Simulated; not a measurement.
BPO$_{4}$:
```
CELL_PARAMETERS angstrom
     -2.17624     2.17624     3.32993
      2.17624    -2.17624     3.32993
      2.17624     2.17624    -3.32993
ATOMIC_POSITIONS crystal
  P  0.00000 0.00000 0.00000
  B  0.75000 0.25000 0.50000
  O  0.38548 0.26545 0.39715
  O  0.73455 0.13171 0.12003
  O  0.86829 0.98833 0.60285
  O  0.01167 0.61452 0.87997
```

Relaxed with r²SCAN. Special points in fractions of this cell's reciprocal vectors: Γ (0.000, 0.000, 0.000); X (0.000, 0.000, 0.500); P (0.250, 0.250, 0.250); N (0.000, 0.500, 0.000); M (0.500, 0.500, -0.500); S (0.357, 0.643, -0.357); S0 (-0.357, 0.357, 0.357); R (-0.214, 0.214, 0.500); G (0.500, 0.500, -0.214).

Problem. List the band energies nearest the valence-band maximum at these points for r²SCAN in a plane-wave PAW code.

Solution. In eV from the valence-band maximum; about four levels below and three above (degenerate sets whole), none deeper than 8.9 eV; points with the same levels are listed once.

```json
[
 {"k": "Γ", "below": "-1.21 -1.21 -1.09 -0.21 -0.21", "above": "8.26 9.46 11.86 11.86"},
 {"k": "X", "below": "-0.95 -0.57 -0.14 -0.14", "above": "10.69 10.85 11.06"},
 {"k": "P", "below": "-1.08 -0.57 -0.29 -0.26", "above": "10.66 10.71 11.03"},
 {"k": "N", "below": "-1.48 -0.77 -0.38 -0.02", "above": "10.06 10.81 11.24"},
 {"k": "M", "below": "-2.19 -1.98 0.00 0.00", "above": "10.62 10.62 10.91"},
 {"k": "S", "below": "-1.41 -1.22 -0.25 -0.13", "above": "10.15 10.58 11.37"},
 {"k": "R", "below": "-1.06 -0.76 -0.31 -0.17", "above": "10.46 10.72 11.14"}
]
```

Space group I-4. The workflow started from an entry of the Crystallography Open Database (COD), which files this formula under 2 space groups. Its standing as an ambient phase is unchecked. Symmetry was held in the r²SCAN relaxation; whether a distortion lowers the energy is not shown.

Potentials: the later of the program's two PAW sets.
